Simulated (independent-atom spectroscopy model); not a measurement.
**Ion backscattering of ZrTiB₄**

Material: ZrTiB₄, density 5.365 g/cm³ (from a DFT-relaxed cell). Simulated ion backscattering from a thin film (Rutherford cross sections with L'Ecuyer screening, mean atomic weights, no energy loss or resonances); ideal resolution, and atoms about as light as the ion give no peak.

Input settings:

```yaml
task: "rbs"
elements: ["Zr", "Ti", "B"]
counts: [1, 1, 4]
density: 5.365   # g/cm^3
ion: "He"
ion_energy: 1.0   # MeV
scattering_angle: 160   # deg
```

Conditions: 1 MeV ⁴He ions, scattering angle 160°.

| energy (keV) | assignment | relative intensity | kinematic factor | cross section (b/sr) |
| --- | --- | --- | --- | --- |
| 221 | B | 4.8 | 0.2209 | 0.104 |
| 722 | Ti | 30.2 | 0.7224 | 2.62 |
| 843 | Zr | 100.0 | 0.8434 | 8.66 |

Task: How do the shares of the listed intensity compare with the atomic fractions?

Result: Zr: 74.1 % of the intensity, 16.7 % of the atoms; Ti: 22.4 % of the intensity, 16.7 % of the atoms; B: 3.6 % of the intensity, 66.7 % of the atoms. The Rutherford cross section grows roughly as Z².
